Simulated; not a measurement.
A scan (energy over volume and axial ratio; atoms clamped) gave these values. Calculation: r2SCAN (plane waves to 500 eV, PAW, scalar-relativistic).

* **Modulus against c/a change at fixed volume, (3/4V)·∂²E/∂(ln c/a)² (fit, atoms clamped)**: 55 GPa, an upper bound as the atoms could relax

Q: Of these crystals, all scanned alike, which one is it?
A. YSF (space group P4/nmm)
B. Ni₂Ge (space group P6_3/mmc)
C. ZnS (wurtzite)

A: A, YSF (space group P4/nmm). The others have, for the modulus against c/a change at fixed volume, (3/4V)·∂²E/∂(ln c/a)²: ZnS 74 GPa, Ni2Ge 114 GPa

All were relaxed with their symmetry unable to fall. Ni2Ge is run without spin polarisation. This structure of Ni2Ge comes from the Materials Project and wasn't matched to a measured cell, so whether it has been observed is unchecked. This structure of YSF comes from the Materials Project and wasn't matched to a measured cell, so whether it has been observed is unchecked. YSF is run without spin polarisation. Clamping the atoms overstates the modulus of YSF and ZnS, whose atoms could shift along c. In Ni2Ge symmetry fixes every atom's fractional position, so clamping changes nothing.

(Under strain, the slope of the energy per volume gives the stress and its curvature an elastic modulus.)
